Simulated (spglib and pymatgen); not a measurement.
Film: LiC, Immm (No. 71), a = 3.5915 Å, b = 4.8020 Å, c = 5.3308 Å, α = β = γ = 90.00°.

Substrate: Cu, Fm-3m (No. 225), a = b = c = 3.5774 Å, α = β = γ = 90.00°; face (110).

Task: Find a small coincidence cell for low-index faces of LiC on Cu (110), and its misfit.

Result: One answer among several that fit: lattice matching after Zur and McGill, cells up to 250 Å², about 3 % in length and 1 % in angle, strain as put on the film; geometry alone, chemistry at the interface ignored.

| film face | film meshes | substrate meshes | area (Å²) | side 1 (Å) | side 2 (Å) | angle (°) | strain 1 (%) | strain 2 (%) |
|---|---|---|---|---|---|---|---|---|
| (100) | 6 | 17 | 153.8 | 10.43 | 14.75 | 90.0 | -2.2 | +2.4 |
| (010) | 6 | 13 | 117.6 | 3.58 | 32.89 | 90.0 | -0.4 | +2.8 |
| (001) | 7 | 13 | 117.6 | 3.58 | 32.89 | 90.0 | -0.4 | -2.2 |
| (110) | 12 | 21 | 190.0 | 10.73 | 17.71 | 90.0 | +0.7 | -1.6 |

Cu: Coordinates from mp-30 of the Materials Project (computed, not measured).

Coordinates from mp-1378 of the Materials Project (computed, not measured). (spglib and pymatgen; tolerance 0.01 Å.)
